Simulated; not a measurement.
Relaxed-ion elastic tensor of YCo₃B₂ in space group P6/mmm (No. 191; Y on 1a, Co on 3g, B on 2c) in GPa (Voigt order), PBE (plane waves, PAW); density 7.31 g/cm³, 10.88 Å³ per atom.

```
 381  94.9   151   0.0   0.0   0.0
94.9   381   151   0.0   0.0   0.0
 151   151   306   0.0   0.0   0.0
 0.0   0.0   0.0   132   0.0   0.0
 0.0   0.0   0.0   0.0   132   0.0
 0.0   0.0   0.0   0.0   0.0   143
```

**Question.** Is the crystal mechanically stable?

**Answer.** Yes: the smallest eigenvalue of C is 132 GPa.

**Question.** Work out the Voigt, Reuss and Hill averages.

**Answer.** K_V = 207, K_R = 207, K_H = 207; G_V = 126, G_R = 120, G_H = 123 GPa.

**Question.** Give Young's modulus, Poisson's ratio, Pugh's ratio and the universal anisotropy index.

**Answer.** E = 9KG/(3K + G) = 308 GPa; ν = 0.25; K/G = 1.68 (near the Pugh limit of 1.75, no verdict); A_U = 5G_V/G_R + K_V/K_R − 6 = 0.24.

**Question.** Estimate the sound speeds and the Debye temperature.

**Answer.** v_l = √((K + 4G/3)/ρ) = 7130 m/s, v_t = √(G/ρ) = 4110 m/s, mean 4560 m/s; Θ = (h/k)(3n/4πV)^(1/3) v_m = 612 K.

**Question.** Solve the Christoffel equation for the three sound speeds along x, y, z.

**Answer.** Eigenvalues of C_ijkl n_j n_l equal ρv². In km/s, slowest first: x 4.25, 4.42, 7.22; y 4.25, 4.42, 7.22; z 4.25, 4.25, 6.47.

**Question.** How much does each axis shrink under pressure?

**Answer.** Linear compressibilities β_i = Σ_j S_ij (j = 1 to 3): x 1.5, y 1.5, z 1.7 per TPa.

The first step of the workflow began from a Materials Project structure, measured or hypothetical; the Crystallography Open Database files this formula in space group No. 191, but the cells were not matched. Whether it is the stable phase at ambient conditions was not checked. Symmetry was held in the PBE relaxation; of distortions, only those at the zone centre were tested. The workflow began spin-polarised and lost its moments. As this level gives no gap, shear constants depend on the k-mesh and smearing (Fermi–Dirac, 0.1 eV here). On the denser mesh and wider smearing of the elastic run this cell carries a stress of 0.8 GPa.

Potentials: the later of the program's two PAW sets.
